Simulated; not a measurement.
In plane-wave PAW LDA, GeRh$_{2}$ in the orthorhombic phase (Pnma; Ge on 4c, Rh on 4c, Rh on 4c) relaxes to a = 5.382 Å, b = 3.972 Å, c = 7.520 Å. Against the elements it lies at -0.48 eV/atom, with no fitted shifts.

Electronic character: metallic (no gap).

The bulk modulus is 247 GPa.

The workflow started from an entry of the Crystallography Open Database (COD). Its standing as an ambient phase is unchecked. The cell was relaxed with LDA under the symmetry of its start; whether a distortion lowers the energy is not shown. The run is not spin-polarised. The references are the lowest solids computed at this level, not always the standard phases. Scalar-relativistic: spin–orbit coupling is off unless named, which matters more the heavier the elements.

Potentials: the later of the program's two PAW sets.
